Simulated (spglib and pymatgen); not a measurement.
Film: TaAs, I4₁md (No. 109), a = b = 3.4436 Å, c = 11.7359 Å, α = β = γ = 90.00°.

Substrate: Ge, Fd-3m, origin choice 1 (No. 227), a = b = c = 5.6749 Å, α = β = γ = 90.00°; face (111).

**Question.** How well do low-index faces of TaAs match Ge (111)? Give a small common cell within about 3 % in length and 1 % in angle.

**Answer.** This is not unique; one that fits is lattice matching after Zur and McGill, cells up to 250 Å², about 3 % in length and 1 % in angle, strain as put on the film; geometry alone, chemistry at the interface ignored.

```
film face  film meshes  substrate meshes  area (Å²)  side 1 (Å)  side 2 (Å)  angle (°)  strain 1 (%)  strain 2 (%)
---------  -----------  ----------------  ---------  ----------  ----------  ---------  ------------  ------------
(001)                6                 5       69.7        6.95       10.62       70.9          +0.9          -2.5
(100)                2                 6       83.7        6.95       12.04       90.0          +0.9          +2.6
(110)                7                15      209.2       12.04       18.39       70.9          +2.6          +2.0
(101)                4                 6       83.7        6.95       12.04       90.0          +0.9          -1.6
```

Ge: The structure is the DFT-relaxed one (GGA, GGA+U or r2SCAN) of Materials Project entry mp-32.

The structure is the DFT-relaxed one (GGA, GGA+U or r2SCAN) of Materials Project entry mp-1936. (spglib and pymatgen; tolerance 0.01 Å.)
